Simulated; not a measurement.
The relaxed structure here is a generated cell of Ge2Sb2Te5: the first start was made by a random draw of sites in a space group, and the end was not matched to a known phase here, so it may be hypothetical. Known forms of Ge2Sb2Te5 include space group No. 164.

A relaxed structure of Ge2Sb2Te5. These are r2SCAN (plane waves to 500 eV, PAW, scalar-relativistic) values and carry that method's errors.

```cif
data_Ge2Sb2Te5
_chemical_formula_sum 'Ge2 Sb2 Te5'
_space_group_name_H-M_alt 'P 1'
_space_group_IT_number 1
_cell_length_a 9.29230
_cell_length_b 9.29230
_cell_length_c 5.41555
_cell_angle_alpha 90.000
_cell_angle_beta 90.000
_cell_angle_gamma 120.000
loop_
_space_group_symop_operation_xyz
  'x, y, z'
loop_
_atom_site_label
_atom_site_type_symbol
_atom_site_fract_x
_atom_site_fract_y
_atom_site_fract_z
_atom_site_occupancy
Ge1 Ge 0.33333 0.66667 0.00000 1
Ge2 Ge 0.66667 0.33333 0.00000 1
Sb1 Sb 0.33333 0.66667 0.50000 1
Sb2 Sb 0.66667 0.33333 0.50000 1
Te1 Te 0.50000 0.00000 0.00000 1
Te2 Te 0.00000 0.50000 0.00000 1
Te3 Te 0.50000 0.50000 0.00000 1
Te4 Te 0.00000 0.00000 0.75015 1
Te5 Te 0.00000 0.00000 0.24985 1
```

Question: Determine the symmetry and give the standard cell with its independent sites.

Answer: Space group P6/mmm (No. 191); a = b = 9.2923 Å, c = 5.4155 Å, α = β = 90.00°, γ = 120.00°

| atom | site | symmetry | x | y | z |
|---|---|---|---|---|---|
| Ge | 2c | -6m2 | 0.3333 | 0.6667 | 0.0000 |
| Sb | 2d | -6m2 | 0.3333 | 0.6667 | 0.5000 |
| Te | 3f | mmm | 0.0000 | 0.5000 | 0.0000 |
| Te | 2e | 6mm | 0.0000 | 0.0000 | 0.2498 |

Question: Give the shortest distances between elements (the closest pairs, up to four, under 3.6 Å).

Answer: Ge–Te 2.68 Å; Te–Te 2.71 Å; Ge–Sb 2.71 Å.

```yaml
volume_per_atom: 45.00 Å³
density: 4.21 g/cm³
band_gap: zero (metallic)
Density of states at the Fermi level: about 0.87 states/eV/atom (0.05 eV Fermi–Dirac broadening, 6×6×9 k-mesh)
```

The relaxed cell holds straight, almost evenly spaced Te chains along c (Te–Te 2.71 Å). The final run was done without spin polarisation, so it does not test for magnetism.

The run could not lose the symmetry of its start, so the end can be a saddle point.
